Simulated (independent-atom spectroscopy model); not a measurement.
Computed as the mass-weighted sum of elemental attenuation coefficients from the Elam tables.

Task: What fraction of a narrow beam of 511 keV photons passes 1.5 mm of Th₇Ir₃ (density 13.156 g/cm³)?

Result: The formula mass is 2201 g/mol (xraylib weights).

```
element  atoms  mass fraction  μ/ρ (cm²/g)  product
     Th      7         0.7380       0.1830   0.1351
     Ir      3         0.2620       0.1419  0.03717
```

The sum is μ/ρ = 0.1722 cm²/g, so μ = 2.266 cm⁻¹ and the transmission is exp(−μt) = 0.712.
